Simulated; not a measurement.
**Question.** Bulk modulus by a P(V) fit from PBE minus that from PBEsol (% of the latter), each on its own relaxed cell (plane waves, PAW; no spin–orbit coupling, no Hubbard U), over 15 phases of the class «transition-metal oxides»: what sign and size do you expect?

**Answer.** Mean -13 %, median -10 %, mean absolute 13 %; eight in ten lie between -17 and -8 %, and 0 % are above zero. The lowest phase, not named here, lies well below the rest and pulls the mean down, so the median is the better guide.

Some cases that may be named, with their rank among the 15 from the lowest: CaTiO3, R3c (Ca on 6a, Ti on 6a, O on 18b) -19 % (rank 2); NiO, nearly rock salt -13 % (rank 4); VO2, rutile -10 % (rank 10); V2O3, corundum -9 % (rank 11); SrTiO3, cubic perovskite -8 % (rank 12).

The phases are those computed here (of each formula those with measured values and the lowest at some level), not a balanced benchmark, and neither functional is the truth. Pairs that end in unlike spin orders or unlike minima (c/a over 6 % apart, 30 % for weakly bound crystals), magnets with 4f shells, solids of gases and phases set aside for tests are left out.

4 of the phases carry moments, in the orders computed and without U.

Spin orders computed, not proven ground states: NiO, nearly rock salt with PBE antiferromagnetic; NiO, nearly rock salt with PBEsol antiferromagnetic; VO2, rutile with PBE ferromagnetic; VO2, rutile with PBEsol ferromagnetic; V2O3, corundum with PBE ferromagnetic; V2O3, corundum with PBEsol ferromagnetic. Typed or built starts, not in the databases checked: CaTiO3, R3c (Ca on 6a, Ti on 6a, O on 18b). Not the usual ambient phase: VO2, rutile; CaTiO3, R3c (a hypothetical polar cell; the usual phase is the orthorhombic perovskite, Pnma). Began spin-polarised and lost the moments: CaTiO3, R3c (Ca on 6a, Ti on 6a, O on 18b) with PBE; CaTiO3, R3c (Ca on 6a, Ti on 6a, O on 18b) with PBEsol. Unstable at this level: SrTiO3, cubic perovskite with PBEsol. All cells were relaxed under the symmetry of their starts (and spin orders); stability against distortions was not tested throughout. Cells of antiferromagnets are given as chemical subcells. Named crystals with no word on spin ran without spin polarisation. No Hubbard U is applied. Scalar-relativistic: spin–orbit coupling is off unless named, which matters more the heavier the elements.

Potentials: the earlier of the program's two PAW sets. The files were generated under PBE; for other functionals the program regenerates the frozen cores, and for LDA and PBEsol the local potential too.

The program is a plane-wave DFT code.
